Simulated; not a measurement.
Data:

TlCl:
```yaml
crystal:
  lattice:
    - [3.93134, 0.00000, 0.00000]
    - [0.00000, 3.93134, 0.00000]
    - [0.00000, 0.00000, 3.93134]
  atoms:
    - { symbol: Tl, position: [0.00000, 0.00000, 0.00000] }
    - { symbol: Cl, position: [0.50000, 0.50000, 0.50000] }
```

This is the r²SCAN+D4-relaxed structure.

**Question.** All from the unnamed program at the r²SCAN+D4 level (PAW), unless another level is named. Estimate the band gap.

**Answer.** 2.67 eV (direct).

**Question.** Next, the gap with spin–orbit coupling?

**Answer.** 2.22 eV.

**Question.** Give the electron effective mass with spin–orbit coupling.

**Answer.** 0.36 mₑ (isotropic).

Space group Pm-3m (CsCl type). Symmetry was held in the r²SCAN+D4 relaxation; phonons on a q-mesh show weakly imaginary modes. Scalar-relativistic: spin–orbit coupling is off unless named, which matters more the heavier the elements.

Potentials: the later of the program's two PAW sets.
